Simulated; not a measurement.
BaHfO3:
```
CELL_PARAMETERS angstrom
      4.15809     0.00000     0.00000
      0.00000     4.15809     0.00000
      0.00000     0.00000     4.15809
ATOMIC_POSITIONS crystal
  Ba 0.00000 0.00000 0.00000
  Hf 0.50000 0.50000 0.50000
  O  0.00000 0.50000 0.50000
  O  0.50000 0.50000 0.00000
  O  0.50000 0.00000 0.50000
```

Relaxed with PBEsol.

Problem. Give the optical modes at the zone centre with their infrared activity from DFPT, PBEsol (plane waves, PAW).

Solution. Transverse frequencies, without the LO–TO term; a row sums one degenerate level.

```csv
ω (cm⁻¹),degeneracy,IR ((D/Å)²/amu),activity,symmetry
99,3,19.76,IR,T1u
183,3,72.74,IR,T1u
195,3,0.00,IR-inactive,T2u
523,3,51.13,IR,T1u
```

Problem. How high does the top mode go among those that the LO–TO term moves?

Solution. 681 cm⁻¹ for q along x.

Space group Pm-3m (cubic perovskite). The PBEsol relaxation kept the symmetry of its start; of distortions, only those at the zone centre were tested. No spin polarisation was allowed. Spin–orbit coupling is left out wherever it is not named.

Potentials: the earlier of the program's two PAW sets. The files were generated under PBE; for other functionals the program regenerates the frozen cores, and for LDA and PBEsol the local potential too.
